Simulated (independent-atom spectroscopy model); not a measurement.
Model calculation of the refractive index n = 1 − δ + i β from Henke atomic scattering factors, independent atoms; the tables cover 30 eV to 30 keV.

The intended calculation: ErPt₅, density 17.649 g/cm³, photon energy 6403.8 eV.

Q: This was typed. What does the program do?

```yaml
formula: Er5Pt
density: 17.649   # g/cm3
photon_energy: 6403.8   # eV
```

A: It runs and returns δ = 6.718e-05, β = 6.878e-06. The atom counts were typed in reverse order, Er₅Pt for ErPt₅. The sound input gives δ = 6.807e-05 and β = 8.978e-06.
